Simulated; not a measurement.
NaTlO in space group P6_3mc (No. 186; Na on 2b, Tl on 2b, O on 2a) at seven volumes, DFT-r²SCAN with PAW potentials, shape and atoms relaxed at each. One row is withheld.

```json
[
 {"V (Å³/atom)": "18.240", "P (GPa)": "3.95", "gap on the k-mesh (eV)": "1.44"},
 {"V (Å³/atom)": "18.842", "P (GPa)": "2.34", "gap on the k-mesh (eV)": "1.41"},
 {"V (Å³/atom)": "19.443", "P (GPa)": "1.04", "gap on the k-mesh (eV)": "1.38"},
 {"V (Å³/atom)": "20.044", "P (GPa)": "-0.01", "gap on the k-mesh (eV)": "1.35"},
 {"V (Å³/atom)": "20.646", "P (GPa)": "-0.83", "gap on the k-mesh (eV)": "1.33"},
 {"V (Å³/atom)": "21.247", "P (GPa)": "?", "gap on the k-mesh (eV)": "?"},
 {"V (Å³/atom)": "21.848", "P (GPa)": "-1.87", "gap on the k-mesh (eV)": "1.29"}
]
```

Task: Fit the shown pressures and predict the withheld one.

Result: Third-order Birch–Murnaghan: P = (3/2)B₀(x^(7/2) − x^(5/2))[1 + (3/4)(B′ − 4)(x − 1)] with x = (V₀/V)^(2/3). Least squares on the six rows gives V₀ = 20.043 Å³/atom, B₀ = 30.07 GPa, B′ = 7.25. At V = 21.247, x = 0.9619 and P = -1.42 GPa. The run itself gave -1.44 GPa.

Task: Do the same for the gap.

Result: A parabola in y = ln(V/V₀) gives E_g = 1.35 + (-0.8)y + (1)y² eV; at y = 0.0583 that is 1.31 eV. The run gave 1.31 eV.

The first step of the workflow began from a Materials Project structure, measured or hypothetical; the Crystallography Open Database copy checked does not list it. Whether it is the stable phase at ambient conditions was not checked. The cell was relaxed with r²SCAN under the symmetry of its start; whether a distortion lowers the energy is not shown. Scalar-relativistic: spin–orbit coupling is off unless named, which matters more the heavier the elements.

Potentials: the later of the program's two PAW sets.
